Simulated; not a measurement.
## What a trial cell of SiTe5 relaxes into

These are results of DFT PBE, scalar-relativistic, plane waves, PAW, not measurements. Cutoff 420 eV, Gaussian smearing, Γ-centred meshes. Cell and atoms relax on a converged mesh. In metals the finer mesh still leaves noise of several meV/atom or more. The steps can't lower the symmetry of their start. No spin polarisation.

A trial structure of SiTe5 was built thus: species swapped into a database cell of HoCu5 (F-43m, No. 216), with Si on the Ho sites and Te on the Cu sites. Lengths were set from tabulated atomic sizes, so they are only a guess.

```
Si Te
1.0
     0.00000    4.45787    4.45787
     4.45787    0.00000    4.45787
     4.45787    4.45787    0.00000
Si Te
1 5
Direct
  0.00000 0.00000 0.00000
  0.37605 0.87186 0.37605
  0.37605 0.37605 0.37605
  0.75000 0.75000 0.75000
  0.87186 0.37605 0.37605
  0.37605 0.37605 0.87186
```

Formation energies are uncorrected and refer to the elements' standard structures at the same level.

Question: What does it relax into?

Answer: The symmetry stays F-43m (No. 216). The volume per atom shrinks by 0.6 %, from 29.5 to 29.3 Å³. The shortest distance goes from 3.13 Å (Te–Te) to 3.14 Å (Te–Te). The end is written in a standard setting, so origin, axes and order of atoms can differ from the start's. Conventional cell: a = 8.897 Å. 

Space group F-43m (No. 216). a = 8.897 Å, b = 8.897 Å, c = 8.897 Å, α = 90.00°, β = 90.00°, γ = 90.00°
```json
{"atom": "Si", "site": "4a", "symmetry": "-43m", "x": "0.0000", "y": "0.0000", "z": "0.0000"}
{"atom": "Te", "site": "16e", "symmetry": ".3m", "x": "0.6246", "y": "0.1246", "z": "0.8754"}
{"atom": "Te", "site": "4d", "symmetry": "-43m", "x": "0.2500", "y": "0.2500", "z": "0.7500"}
```

Question: Give its energy and gap.

Answer: The energy over the elements is +0.76 eV/atom and the gap on the 8×8×8 mesh of the 6-atom cell is 0 eV (a metal).

It can't be a ground state, since the elements alone are lower.

The last run used Gaussian smearing of 0.10 eV. These runs have no spin–orbit coupling, which can matter for Te. The reference form of Te is held partly by dispersion forces, which this level lacks. Symmetry constrained the relaxation, so the result can be a saddle point. Another cell of SiTe5 relaxed alike, in P-6m2, lies 0.52 eV/atom lower, so this cell isn't the stable form at this level.

Wall times with 6 atoms in the input, where recorded: PBE single point, 5.6 s; PBE cell relaxation (2 runs), 95 s to 2.2 min each. They ran on one thread of Arm Neoverse V2. Launch command: `dft run input.yaml --threads 1 --pin off --max-ram 2560MiB --backend cpu --events-out ev --progress --plain --runs-dir out`. This isn't a like-for-like benchmark. The hosts were shared with other jobs. The program was a development build.
